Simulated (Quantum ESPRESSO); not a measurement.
## Band energies of Si

```
Si
1.0
    3.83132     0.00000     0.00000
   -1.91566     3.31802     0.00000
    0.00000     0.00000     6.33262
Si
4
Cartesian
  0.00000   2.21201   0.39902
  1.91566   1.10601   5.93360
  1.91566   1.10601   3.56533
  0.00000   2.21201   2.76729
```

PBE (pw.x of Quantum ESPRESSO, ONCV potentials, without SOC); path ΓMKΓALHA,LM,KH; energies in eV from the valence-band maximum.

```csv
k (1/Å),point,band 4,band 5,band 6,band 7,band 8,band 9,band 10,band 11
0.00,Γ,-1.52,-1.52,-0.35,0.00,0.00,1.02,2.00,2.00
0.21,,-2.59,-1.80,-1.01,-0.57,-0.26,1.48,2.42,2.47
0.53,,-4.66,-3.59,-2.58,-1.62,-0.99,0.93,2.88,3.17
0.74,,-5.13,-4.88,-2.93,-2.50,-1.32,0.57,2.48,3.10
0.95,M,-5.98,-4.66,-3.06,-2.99,-1.44,0.42,2.34,3.00
1.06,,-5.98,-4.65,-3.30,-3.00,-1.70,0.80,2.39,2.70
1.38,,-6.24,-5.07,-3.84,-3.31,-3.20,0.94,4.22,5.02
1.49,K,-6.59,-5.18,-3.58,-3.58,-3.33,0.84,5.36,5.36
1.60,,-6.13,-5.08,-3.91,-3.24,-3.22,0.93,4.76,4.95
1.93,,-4.66,-4.30,-3.91,-2.10,-1.96,1.95,3.03,3.58
2.26,,-3.41,-2.30,-1.89,-0.82,-0.67,1.94,2.13,2.66
2.48,,-1.89,-1.61,-0.41,-0.32,-0.08,1.32,2.00,2.15
2.59,Γ,-1.52,-1.52,-0.35,0.00,0.00,1.02,2.00,2.00
2.83,,-1.94,-1.36,-1.36,-0.34,-0.34,1.22,2.31,2.31
3.08,A,-4.24,-0.93,-0.93,-0.93,-0.93,1.80,1.80,2.98
3.19,,-4.23,-1.23,-1.23,-1.00,-1.00,2.04,2.04,2.95
3.40,,-4.33,-2.48,-2.48,-1.45,-1.45,1.99,1.99,3.74
3.71,,-5.91,-2.79,-2.79,-2.15,-2.15,1.16,1.16,2.68
3.92,,-7.05,-2.51,-2.51,-2.39,-2.39,0.93,0.93,1.80
4.03,L,-7.26,-2.46,-2.46,-2.42,-2.42,0.92,0.92,1.67
4.25,,-7.25,-3.42,-3.42,-2.19,-2.19,1.38,1.38,2.51
4.58,H,-7.42,-4.48,-4.48,-2.00,-2.00,1.56,1.56,3.62
4.76,,-7.08,-4.19,-4.19,-2.12,-2.12,1.65,1.65,3.87
5.03,,-5.74,-3.11,-3.11,-2.62,-2.62,2.31,2.31,3.70
5.31,,-4.43,-2.61,-2.61,-1.80,-1.80,2.71,2.71,2.86
5.49,,-4.23,-1.67,-1.67,-1.16,-1.16,2.34,2.34,2.86
5.67,A,-4.24,-0.93,-0.93,-0.93,-0.93,1.80,1.80,2.98
5.67,L,-7.26,-2.46,-2.46,-2.42,-2.42,0.92,0.92,1.67
5.97,,-6.33,-4.13,-2.95,-2.54,-1.68,0.55,1.44,2.62
6.17,M,-5.98,-4.66,-3.06,-2.99,-1.44,0.42,2.34,3.00
6.17,K,-6.59,-5.18,-3.58,-3.58,-3.33,0.84,5.36,5.36
6.36,,-6.89,-5.06,-3.62,-3.08,-3.08,1.40,3.39,3.39
6.66,H,-7.42,-4.48,-4.48,-2.00,-2.00,1.56,1.56,3.62
```

The PBE gap is indirect, 0.42 eV, from Γ to M; the smallest direct gap is 1.02 eV.

Geometry of the Materials Project entry, not relaxed at this level.

This is not the ordinary phase of the substance; no match was found in the copy of COD used, and its stability was not checked.
